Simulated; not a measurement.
CeInRh in space group P-62m (No. 189; Ce on 3g, In on 3f, Rh on 2c, Rh on 1b), the unnamed program at the PBE level (PAW), all energies at zero smearing, with the estimated change up to a 700 eV cutoff added, with one set of potentials and settings (totals compare only within such a set). Cell of 9 atoms (3 Ce, 3 In, 3 Rh): -55735.243 eV.

```json
[
 {"element": "Ce", "reference phase": "Fm-3m, 1 atoms in the cell", "E (eV/atom)": "-6575.5970"},
 {"element": "In", "reference phase": "I4/mmm, 1 atoms in the cell", "E (eV/atom)": "-5597.8481"},
 {"element": "Rh", "reference phase": "Fm-3m, 1 atoms in the cell", "E (eV/atom)": "-6402.8911"}
]
```

Formation energy per atom, worked out: (-55735.243 − 3×(-6575.5970) − 3×(-5597.8481) − 3×(-6402.8911))/9 = -0.693 eV/atom (-67 kJ per mol of atoms), at 0 K, without zero-point energy or fitted corrections.

The first step of the workflow began from a Materials Project structure, measured or hypothetical; the Crystallography Open Database copy checked does not list it. Whether it is the stable phase at ambient conditions was not checked. The cell was relaxed with PBE under the symmetry of its start; its stability against distortions is not shown here. The workflow began spin-polarised and lost its moments. The 4f shell is in the valence. No Hubbard U is applied. The references are the lowest solids computed at this level, not always the standard phases. Spin–orbit coupling is left out wherever it is not named.

Potentials: the later of the program's two PAW sets.
